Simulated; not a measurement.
ZrO2 (P4_2/nmc) was relaxed and computed twice (plane waves, PAW), once with HSE06 and once with PBE.

|  | run 1 | run 2 |
|---|---|---|
| cell | a = 3.5883 Å, b = 3.5883 Å, c = 5.2008 Å, α = 90.00°, β = 90.00°, γ = 90.00° | a = b = 3.621 Å, c = 5.284 Å, α = β = γ = 90.00° |
| gap (eV) | 5.74 | 4.04 |
| B₀ by P(V) fit (GPa) | 178 | 154 |

Q: Which run used which functional?

A: Run 1 is HSE06, run 2 is PBE.

Not the usual ambient phase: ZrO2, P4_2/nmc (Zr on 2a, O on 4d). All cells were relaxed under the symmetry of their starts (and spin orders); stability against distortions was not tested throughout. Rows with no word on spin ran without spin polarisation. Scalar-relativistic: spin–orbit coupling is off unless named, which matters more the heavier the elements.

Potentials: the earlier of the program's two PAW sets. The files were generated under PBE; for other functionals the program regenerates the frozen cores, and for LDA and PBEsol the local potential too.

The program is a plane-wave DFT code.
